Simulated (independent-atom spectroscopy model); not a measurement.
Calculated: refractive index n = 1 − δ + i β from Henke atomic scattering factors, independent atoms; the tables cover 30 eV to 30 keV.

The intended calculation: Na₂BeH₄, density 1.207 g/cm³, photon energy 1253.6 eV.

Problem. The run returned δ = 1.489e-05 and β = 3.892e-06. What was wrong with the input?

Solution. The density was typed ten times too small, and δ and β scale with it. The sound input gives δ = 1.489e-04 and β = 3.892e-05. The typed input was:

```yaml
formula: Na2BeH4
density: 0.1207   # g/cm3
photon_energy: 1253.6   # eV
```
